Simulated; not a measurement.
NbSi₂:
```
CELL_PARAMETERS angstrom
      4.81294     0.00000     0.00000
     -2.40647     4.16813     0.00000
      0.00000     0.00000     6.61250
ATOMIC_POSITIONS crystal
  Si 0.15909 0.31817 0.00000
  Si 0.84091 0.15909 0.66667
  Si 0.68183 0.84091 0.33333
  Si 0.84091 0.68183 0.00000
  Si 0.15909 0.84091 0.66667
  Si 0.31817 0.15909 0.33333
  Nb 0.50000 0.00000 0.00000
  Nb 0.50000 0.50000 0.66667
  Nb 0.00000 0.50000 0.33333
```

Relaxed with PBE.

**Question.** Which orbitals make up the states near the Fermi level in PBE in a plane-wave PAW code?

**Answer.** Within 0.5 eV of the Fermi level: Nb 4d 72 %, Si 3p 20 %. Projections are on Löwdin-orthogonalised atomic valence shells; empty p or d shells of many metals are not among them.

**Question.** Tabulate the density of states.

**Answer.** States/eV per cell of 9 atoms, in 0.25 eV bins, energy from the Fermi level.

```csv
E (eV),total,Nb 4d,Si 3p,Si 3s
-7.85,1.57,0.34,0.46,0.69
-7.60,2.15,0.47,0.60,0.98
-7.35,2.82,0.62,0.77,1.27
-7.10,1.95,0.43,0.53,0.89
-6.85,2.02,0.41,0.58,0.90
-6.60,3.15,0.68,0.89,1.38
-6.35,2.36,0.52,0.65,1.05
-6.10,1.15,0.29,0.37,0.44
-5.85,1.14,0.27,0.51,0.27
-5.60,1.69,0.40,0.93,0.22
-5.35,3.42,0.80,2.10,0.28
-5.10,4.46,1.07,2.71,0.40
-4.85,4.18,1.03,2.53,0.39
-4.60,2.47,0.60,1.38,0.30
-4.35,3.21,0.85,1.84,0.30
-4.10,3.76,1.08,2.08,0.34
-3.85,3.83,1.16,2.03,0.36
-3.60,3.34,1.09,1.67,0.35
-3.35,4.01,1.37,1.97,0.42
-3.10,3.92,1.37,1.91,0.44
-2.85,4.67,1.84,2.15,0.43
-2.60,7.04,3.12,3.16,0.44
-2.35,8.87,4.20,3.96,0.36
-2.10,11.15,5.67,4.79,0.31
-1.85,12.64,6.63,5.28,0.29
-1.60,6.54,3.42,2.64,0.23
-1.35,5.46,3.11,1.88,0.24
-1.10,4.20,2.61,1.26,0.17
-0.85,2.50,1.69,0.63,0.10
-0.60,1.99,1.38,0.47,0.07
-0.35,1.85,1.32,0.39,0.07
-0.10,3.50,2.49,0.78,0.09
0.15,3.53,2.59,0.67,0.11
0.40,2.09,1.57,0.34,0.07
0.65,2.33,1.75,0.34,0.10
0.90,2.51,1.90,0.32,0.15
1.15,1.59,0.96,0.33,0.20
1.40,3.57,1.52,1.12,0.71
1.65,3.67,1.88,1.03,0.55
1.90,5.89,2.91,1.83,0.77
2.15,6.83,3.82,1.80,0.75
2.40,5.07,2.56,1.43,0.56
2.65,7.75,3.78,2.04,1.11
2.90,5.53,2.62,1.46,0.67
3.15,7.14,3.13,1.80,1.02
3.40,7.51,3.52,1.80,1.09
3.65,8.22,3.23,2.36,1.07
3.90,7.19,2.65,2.12,1.00
4.15,6.57,2.28,2.11,0.84
4.40,6.50,2.01,2.33,0.78
4.65,5.25,1.51,1.96,0.67
4.90,4.15,1.17,1.55,0.47
```

Space group P6_422. The workflow started from an entry of the Crystallography Open Database (COD), which files this formula under 2 space groups. Whether it is the stable phase at ambient conditions was not checked. The PBE relaxation kept the symmetry of its start; whether a distortion lowers the energy is not shown. The run is not spin-polarised. Scalar-relativistic: spin–orbit coupling is off unless named, which matters more the heavier the elements.

Potentials: the later of the program's two PAW sets.
